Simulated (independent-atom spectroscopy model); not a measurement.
# X-ray reflectivity of GaP / InP

Model calculation of the specular X-ray reflectivity by Parratt recursion with Névot-Croce roughness and Henke factors; no beam divergence or background; θ is the grazing angle of incidence, not 2θ. Photon energy 17479.3 eV; layers from the top.

```
layer  density (g/cm³)  thickness (nm)  roughness of its top (nm)
  GaP             3.81              27                       0.38
  InP             4.81       substrate                       0.83
```

(θ (°), log₁₀ R): (0.070, -0.02), (0.090, -0.03), (0.110, -0.06), (0.130, -0.38), (0.150, -0.88), (0.170, -1.69), (0.190, -1.56), (0.210, -1.93), (0.230, -2.30), (0.250, -2.20), (0.270, -2.42), (0.290, -2.78), (0.310, -2.72), (0.330, -2.77), (0.350, -3.08), (0.370, -3.19), (0.390, -3.12), (0.410, -3.28), (0.430, -3.53), (0.450, -3.50), (0.470, -3.51), (0.490, -3.72), (0.510, -3.85), (0.530, -3.80), (0.550, -3.88), (0.570, -4.07), (0.590, -4.11), (0.610, -4.10), (0.630, -4.21), (0.650, -4.36), (0.670, -4.36), (0.690, -4.39), (0.710, -4.52), (0.730, -4.61), (0.750, -4.61), (0.770, -4.67), (0.790, -4.79), (0.810, -4.85), (0.830, -4.86), (0.850, -4.94), (0.870, -5.04), (0.890, -5.08), (0.910, -5.11), (0.930, -5.20), (0.950, -5.27), (0.970, -5.31), (0.990, -5.36), (1.010, -5.44), (1.030, -5.50), (1.050, -5.54)

The reflectivity stays below one half from 0.13° on. Away from its ends the grid shows 6 minima deeper than 0.02 in log₁₀ R, and log₁₀ R is -5.5 at 1.05°. Above the critical angle this step would barely resolve the fastest fringes.
